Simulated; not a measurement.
P (black phosphorus) was relaxed and computed twice (plane waves, PAW), once with PBEsol and once with r²SCAN.

|  | run 1 | run 2 |
|---|---|---|
| cell | a = 3.300 Å, b = 11.017 Å, c = 4.557 Å, α = β = γ = 90.00° | a = 3.318 Å, b = 10.303 Å, c = 4.193 Å, α = β = γ = 90.00° |
| gap (eV) | 0.25 | none |

**Question.** Which run used which functional?

**Answer.** Run 1 is r²SCAN, run 2 is PBEsol.

Weakly bound layers, chains or molecules computed without a dispersion correction, so cells and soft constants are ill determined: P, black phosphorus with r²SCAN; P, black phosphorus with PBEsol. All cells were relaxed under the symmetry of their starts (and spin orders); stability against distortions was not tested throughout.

Potentials: the earlier of the program's two PAW sets. The files were generated under PBE; for other functionals the program regenerates the frozen cores, and for LDA and PBEsol the local potential too.

The program is a plane-wave DFT code.
